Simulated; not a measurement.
hypothetical In2Pt (cubic Laves, MgCu2 type)

```yaml
crystal:
  lattice:
    - [0.00000, 4.06255, 4.06255]
    - [4.06255, 0.00000, 4.06255]
    - [4.06255, 4.06255, 0.00000]
  atoms:
    - { symbol: In, position: [0.62500, 0.62500, 0.62500] }
    - { symbol: In, position: [0.12500, 0.62500, 0.62500] }
    - { symbol: In, position: [0.62500, 0.12500, 0.62500] }
    - { symbol: In, position: [0.62500, 0.62500, 0.12500] }
    - { symbol: Pt, position: [0.25000, 0.25000, 0.25000] }
    - { symbol: Pt, position: [0.00000, 0.00000, 0.00000] }
```

The slice is a {100} plane (indices of the conventional cell) through the point (0.625, 0.625, 0.125) (fractional), spanned by u = [100] and v = [0 1 -1] in vectors of this cell: u (5.75 Å) and v (5.75 Å, at 90° to u). It covers one period; positions are fractions (u, v).

Level of theory: PBE (plane waves to 420 eV, PAW, scalar-relativistic). k mesh 10×10×10. These are valence fields of a PAW run, semicore shells included where kept as valence: close to a nucleus they are smooth pseudo fields. In2Pt is run without spin polarisation. In2Pt was placed on the given prototype; in this space group it isn't among the measured cells at hand, so it is a hypothetical phase, unless it forms under other conditions. In2Pt was relaxed with its symmetry unable to fall. Spin-orbit coupling is left out, though Pt is heavy.

Q: What is the ELF at the midpoint of the shortest In–In line in this plane (2.87 Å)?

A: 0.31.

Q: Sketch the electron localisation function (ELF) on this plane as a map.

A: 
| v \ u | 0.00 | 0.08 | 0.17 | 0.25 | 0.33 | 0.42 | 0.50 | 0.58 | 0.67 | 0.75 | 0.83 | 0.92 |
|---|---|---|---|---|---|---|---|---|---|---|---|---|
| 0.88 | 0.23 | 0.28 | 0.21 | 0.21 | 0.21 | 0.24 | 0.25 | 0.24 | 0.21 | 0.21 | 0.21 | 0.28 |
| 0.75 | 0.31 | 0.31 | 0.26 | 0.21 | 0.26 | 0.31 | 0.35 | 0.31 | 0.26 | 0.21 | 0.26 | 0.31 |
| 0.62 | 0.23 | 0.28 | 0.21 | 0.21 | 0.21 | 0.24 | 0.25 | 0.24 | 0.21 | 0.21 | 0.21 | 0.28 |
| 0.50 | x | x | 0.27 | 0.21 | 0.17 | 0.16 | 0.16 | 0.16 | 0.17 | 0.21 | 0.27 | x |
| 0.38 | 0.23 | 0.28 | 0.21 | 0.21 | 0.21 | 0.24 | 0.25 | 0.24 | 0.21 | 0.21 | 0.21 | 0.28 |
| 0.25 | 0.31 | 0.31 | 0.26 | 0.21 | 0.26 | 0.31 | 0.35 | 0.31 | 0.26 | 0.21 | 0.26 | 0.31 |
| 0.12 | 0.23 | 0.28 | 0.21 | 0.21 | 0.21 | 0.24 | 0.25 | 0.24 | 0.21 | 0.21 | 0.21 | 0.28 |
| 0.00 | x | x | 0.27 | 0.21 | 0.17 | 0.16 | 0.16 | 0.16 | 0.17 | 0.21 | 0.27 | x |

Values: electron localisation function (ELF). Points within 0.5 Å of a nucleus are blanked (x), as the pseudised field means little there.
